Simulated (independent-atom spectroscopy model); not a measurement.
X-ray reflectivity of TaN / SiO₂

Simulated: specular X-ray reflectivity by Parratt recursion with Névot-Croce roughness and Henke factors; no beam divergence or background; θ is the grazing angle of incidence, not 2θ. Photon energy 8047.8 eV; layers from the top.

```
layer  density (g/cm³)  thickness (nm)  roughness of its top (nm)
  TaN            14.12            32.3                        0.8
 SiO₂              2.2       substrate                       0.47
```

(θ (°), log₁₀ R): (0.080, -0.01), (0.110, -0.02), (0.140, -0.02), (0.170, -0.03), (0.200, -0.03), (0.230, -0.04), (0.260, -0.04), (0.290, -0.05), (0.320, -0.06), (0.350, -0.07), (0.380, -0.09), (0.410, -0.11), (0.440, -0.16), (0.470, -0.29), (0.500, -0.63), (0.530, -0.85), (0.560, -1.20), (0.590, -1.07), (0.620, -1.72), (0.650, -1.56), (0.680, -1.43), (0.710, -2.04), (0.740, -2.19), (0.770, -1.75), (0.800, -1.99), (0.830, -3.06), (0.860, -2.31), (0.890, -2.09), (0.920, -2.47), (0.950, -3.79), (0.980, -2.58), (1.010, -2.41), (1.040, -2.81), (1.070, -4.66), (1.100, -2.92), (1.130, -2.71), (1.160, -3.05), (1.190, -5.14), (1.220, -3.32), (1.250, -3.00)

The reflectivity stays below one half from 0.5° on. Away from its ends the grid shows 7 minima deeper than 0.02 in log₁₀ R, and log₁₀ R is -3.0 at 1.25°.
